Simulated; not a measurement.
The following input was run with an electronic-structure code.

```yaml
crystal:
  lattice:
    - [-2.5247126408, 2.5247126408, 5.5108118792]
    - [2.5247126408, -2.5247126408, 5.5108118792]
    - [2.5247126408, 2.5247126408, -5.5108118792]
  atoms:
    - { symbol: Pb, position: [0.5, 0.5, 0.0] }
    - { symbol: Pb, position: [0.25, 0.75, 0.5] }
    - { symbol: Pb, position: [0.75, 0.25, 0.5] }
    - { symbol: Bi, position: [0.0, 0.0, 0.0] }
basis:
  ecutwfc: 420
kpoints:
  mp_grid: { grid: [12, 12, 12] }
hamiltonian:
  xc: pbe
scf:
  occupations: { method: gaussian, width: 0.1 }
output:
  forces: true
  stress: true
  eigenvalues: true
```

It can be run as
```bash
dft run input.yaml --threads 1 --pin off --backend cpu --events-out ev --progress --plain --runs-dir out  # memory cap (--max-ram) not shown
```

All numbers below come from DFT PBE, scalar-relativistic, plane waves, PAW.

Part of what the program printed, abridged (final results; tables in files aren't shown):

```
SCF 1 converged in 7 iterations: F = -48115.600702 eV  dr2 = 6.02e-9
SCF converged after 7 iterations
Free energy (F): -48115.600702 eV
Harris-Foulkes:  -48115.600702 eV  (|F-HF|=2.68e-9)
Internal energy: -48115.587510 eV  (E = F + TS)
E sigma→0 (E₀):  -48115.594106 eV
Entropy (-TS):   -0.013192 eV (-3.298 meV/atom)
Fermi energy:    9.245680 eV
--- Per-component energies (eV) ---
  E_band       = -299.814165
  E_kinetic    = 1161.910563
  E_local      = -4830.755985  (includes V_loc(G=0)·N_el)
  E_nonlocal   = 1607.869168
  E_hartree    = 1793.148062
  E_xc         = -810.875778
  E_vxc        = -537.844845  (∫ρ·V_xc dr)
  E_paw        = -41878.007670  (= ΣΔE_a)
  E_vpaw       = -1287.289449  (= ΣTr[D̂ρ^β])
  E_aug_tail   = -0.000286  (compensation charges beyond the density's cutoff)
  E_ewald      = -5158.875583
  E_smearing   = -0.013192  (= −TS)
--- Forces (eV/Å), atoms counted from 1 ---
  atom   1  Pb     0.00000000     0.00000000     0.00000000
  atom   2  Pb     0.00000000     0.00000000     0.00000000
  atom   3  Pb     0.00000000     0.00000000     0.00000000
  atom   4  Bi     0.00000000     0.00000000     0.00000000
--- Stress (GPa, compression-positive) ---
       -2.646382       0.000000       0.000000
        0.000000      -2.646382       0.000000
        0.000000       0.000000      -3.378370
  P = ⅓ Tr σ = -2.8904 GPa (-28.904 kbar)
--- Band table (eV; the first three rows and the last of 163) ---
  k-point 0: bands = ["-13.5112", "-13.5070", "-13.5070", "-13.5060", "-13.5024", "-7.9982", "-7.9163", "-7.9049", "-7.8731", "-7.8731", "-7.8529", "-7.8529", "-7.8037", "-7.7878", "-7.7878", "-7.7760", "-7.7511", "-7.7352", "-7.7352", "-7.6748", "-2.4068", "0.5466", "2.0514", "2.5059", "5.7885", "7.4509", "7.4509", "7.9839", "7.9839", "9.4005", "9.7386", "11.3427", "11.3427", "14.4958", "14.9030"]
  k-point 1: bands = ["-13.5111", "-13.5071", "-13.5070", "-13.5059", "-13.5022", "-7.9887", "-7.9114", "-7.9007", "-7.8757", "-7.8697", "-7.8530", "-7.8518", "-7.8019", "-7.7920", "-7.7882", "-7.7745", "-7.7549", "-7.7392", "-7.7367", "-7.6850", "-2.3398", "0.5268", "1.9937", "2.3623", "5.8828", "7.1538", "7.5597", "7.7532", "8.3262", "9.9161", "10.1237", "10.5657", "11.4445", "14.0981", "14.6178"]
  k-point 2: bands = ["-13.5108", "-13.5072", "-13.5071", "-13.5058", "-13.5014", "-7.9676", "-7.8940", "-7.8906", "-7.8818", "-7.8612", "-7.8534", "-7.8489", "-7.8059", "-7.7973", "-7.7896", "-7.7708", "-7.7642", "-7.7489", "-7.7465", "-7.7050", "-2.1448", "0.4611", "1.8886", "2.0284", "6.1519", "6.5893", "6.9100", "8.4799", "9.2471", "9.3321", "10.8173", "10.9096", "11.7623", "12.4685", "13.8058"]
  k-point 162: bands = ["-13.5112", "-13.5072", "-13.5072", "-13.5059", "-13.5027", "-7.9950", "-7.9284", "-7.9263", "-7.9263", "-7.9048", "-7.8493", "-7.8056", "-7.8056", "-7.7912", "-7.7601", "-7.7590", "-7.7365", "-7.7255", "-7.7255", "-7.6748", "-1.8031", "-0.5612", "1.5715", "2.4551", "6.3263", "6.3263", "9.4601", "10.0576", "10.0705", "10.0705", "10.7550", "11.0191", "12.4794", "12.4794", "13.0232"]
```

Self-consistency was reached.

Spin–orbit coupling is left out, which can shift energies with elements as heavy as these.

The PBE single point behind this (4 atoms in its input) took 37 s of wall time on one thread (processor not recorded). The program was a development build.
